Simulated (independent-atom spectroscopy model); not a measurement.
Ion backscattering of NaMnPO₄

Material: NaMnPO₄, density 3.452 g/cm³ (from a DFT-relaxed cell). Calculated for a thin film: kinematic factor at the mean atomic weight, Rutherford cross section in the laboratory frame with L'Ecuyer screening, area = atoms × cross section. Energy loss, isotope splitting and nuclear resonances are left out, resolution is ideal, and atoms about as light as the ion give no peak.

Input settings:

```yaml
task: "rbs"
elements: ["Na", "Mn", "P", "O"]
counts: [1, 1, 1, 4]
density: 3.452   # g/cm^3
ion: "Li"
ion_energy: 3.0   # MeV
scattering_angle: 120   # deg
```

Conditions: 3 MeV ⁷Li ions, scattering angle 120°.

```
energy (keV)  assignment  relative intensity  kinematic factor  cross section (b/sr)
         722           O                32.7            0.2407                 0.115
        1161          Na                17.7            0.3869                 0.249
        1500           P                34.6            0.5000                 0.487
        2040          Mn               100.0            0.6801                  1.41
```
